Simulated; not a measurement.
A starting guess for TaGe:

```yaml
crystal:
  lattice:
    - [-1.74249, 1.74249, 5.89921]
    - [1.74249, -1.74249, 5.89921]
    - [1.74249, 1.74249, -5.89921]
  atoms:
    - { symbol: Ta, position: [0.50000, 0.50000, 0.00000] }
    - { symbol: Ta, position: [0.25000, 0.75000, 0.50000] }
    - { symbol: Ge, position: [0.91600, 0.91600, 0.00000] }
    - { symbol: Ge, position: [0.66600, 0.16600, 0.50000] }
```

What pressure does DFT-PBE with PAW potentials find here?

1.4 GPa.

Cell and atoms are relaxed under the start's symmetry. What changes?

The volume grows by 1.0 % and the energy changes by -1 meV/atom; space group I4_1md. Structure at the end of this first relaxation, on a coarse k-mesh:
```yaml
crystal:
  lattice:
    - [-1.74065, 1.74065, 5.97098]
    - [1.74065, -1.74065, 5.97098]
    - [1.74065, 1.74065, -5.97098]
  atoms:
    - { symbol: Ta, position: [0.50052, 0.50052, 0.00000] }
    - { symbol: Ta, position: [0.25052, 0.75052, 0.50000] }
    - { symbol: Ge, position: [0.91548, 0.91548, 0.00000] }
    - { symbol: Ge, position: [0.66548, 0.16548, 0.50000] }
```

The cell is a constructed one: a structure type filled with these elements; neither database checked (COD, Materials Project) lists it. Its standing as an ambient phase is unchecked. The cell was relaxed with PBE under the symmetry of its start; whether a distortion lowers the energy is not shown. No spin polarisation was allowed. Spin–orbit coupling is left out wherever it is not named.

Potentials: the later of the program's two PAW sets.
